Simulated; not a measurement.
A surface is cut from this relaxed crystal of HgPt:

```
Hg Pt
1.0
     3.03045    0.00000    0.00000
     0.00000    3.03045    0.00000
     0.00000    0.00000    3.93341
Hg Pt
1 1
Cartesian
  0.0000 0.0000 0.0000
  1.5152 1.5152 1.9667
```

Miller indices refer to the conventional cell of P4/mmm (No. 123), a = 3.030 Å, b = 3.030 Å, c = 3.933 Å, α = 90.00°, β = 90.00°, γ = 90.00°.

The (001) slab of 7 planes, 11.8 Å thick with 15 Å of vacuum as cut; outer planes Pt (top) and Pt (bottom).

Level of theory: DFT PBE, scalar-relativistic, plane waves, PAW. Cutoff 420 eV; k points 11×11×1 on the computed 7-atom cell (Γ-centred); Gaussian smearing, width 0.10 eV; no spin polarisation. The cell repeats along c with a dipole correction in the vacuum.

The slab isn't stoichiometric (Hg3Pt4), so its surface energy depends on the chemical potentials; it is given with the excess atoms taken from the elements' standard states.

With the atoms at the bulk's places:

```json
{"Surface energy in the limit rich in the excess atoms' elements": "2.02 J/m²", "Work function": "5.62 eV"}
```

(1) What changes when all atoms relax?

Slabs this thin can still miss converged surface energies by a few hundredths of a J/m² and work functions by about a tenth of an eV. Other terminations of this plane can be more stable.

Spin-orbit coupling is left out, which matters for the bands of heavy elements.

Results:

(1) The energy falls by 0.046 J/m² a face, and the largest move is 0.09 Å.

For the relaxed slab, the surface energy in the limit rich in the excess atoms' elements is 1.97 J/m². The work function is 5.59 eV.

```csv
plane (bottom to top),atoms,"spacing to next, bulk (Å)",relaxed (Å),change (%)
1,Pt,1.967,1.860,-5.4
2,Hg,1.967,1.988,+1.1
3,Pt,1.967,1.959,-0.4
4,Hg,1.967,1.959,-0.4
5,Pt,1.967,1.988,+1.1
6,Hg,1.967,1.860,-5.4
7,Pt,,,
```

The top two spacings change in opposite senses (-5.4 and +1.1 %).

Wall-clock times, where recorded: PBE single point (2 runs, 2 to 7 atoms), 0.95 to 13 s each; PBE cell relaxation (2 atoms), 12 s; PBE relaxation (7 atoms), 40 s. They ran on 4 threads of Arm Neoverse V2. Launch command: `dft run input.yaml --threads 4 --pin off --max-ram 10240MiB --backend cpu --events-out ev --progress --plain --runs-dir out`. Each time covers all that its run computed. The hosts were shared, and the program was a development build.
